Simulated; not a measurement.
# Profile along the Pd–Pd line in hypothetical Pd (simple cubic)

hypothetical Pd (simple cubic), conventional cell a = 2.6143 Å, b = 2.6143 Å, c = 2.6143 Å, α = 90.00°, β = 90.00°, γ = 90.00°. The calculation uses the primitive cell of 1 atom, to which meshes and values per cell refer.

Fields along a shortest Pd–Pd line of a {100} plane (2.61 Å), from Pd to Pd, interpolated on the slice's grid (step about 0.1 Å). These are PBE (plane waves to 420 eV, PAW, scalar-relativistic) values and carry that method's errors. k mesh 18×18×18. These are valence fields of a PAW run, semicore shells included where kept as valence: close to a nucleus they are smooth pseudo fields. Pd is run without spin polarisation. Pd was placed on the given prototype; in this space group it isn't among the measured cells at hand, so it is a hypothetical phase, unless it forms under other conditions; the measured ambient cells at hand have space group No. 225. Pd was relaxed with its symmetry unable to fall.

```tsv
distance from Pd (Å)	valence electron density (e/Å³)	electron localisation function
0.00	13.90	x
0.26	12.59	x
0.52	7.37	0.49
0.78	2.07	0.41
1.04	0.58	0.23
1.30	0.36	0.21
1.57	0.58	0.23
1.83	2.07	0.41
2.09	7.37	0.49
2.35	12.59	x
2.61	13.90	x
```

x: too close to a nucleus for the ELF to mean much.

Density on the Pd–Pd line (2.61 Å) at its midpoint: 0.36 e/Å³. ELF at that point: 0.21.
